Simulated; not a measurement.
According to plane-wave PAW r²SCAN, ZrO$_{2}$ in the tetragonal phase (P4_2/nmc; Zr on 2a, O on 4d) relaxes to a = 3.601 Å, c = 5.228 Å. Against the elements it lies at -3.69 eV/atom, with no fitted shifts.

It is gapped at this level: 4.60 eV (indirect). The valence maximum lies on the M–Γ line, 55 % of the way from M and the conduction minimum at Γ. The screened hybrid HSE06 puts the gap at 5.71 eV. Gap from r²SCAN with spin–orbit coupling: 4.60 eV. Electrons at the band edge weigh 0.63, 0.63, 2.2 mₑ (principal values). The hole mass is 0.70, 2.2, 10 mₑ (principal values).

An equation-of-state fit gives a bulk modulus of 179 GPa. Bader charges are Zr +2.70, O -1.35 e.

This is a known high-temperature phase of the composition, computed here at zero pressure and temperature. The r²SCAN relaxation kept the symmetry of its start; whether a distortion lowers the energy is not shown. No spin polarisation was allowed. The references are the lowest solids computed at this level, not always the standard phases (solids in place of the gases). Spin–orbit coupling is left out wherever it is not named.

Potentials: the later of the program's two PAW sets.
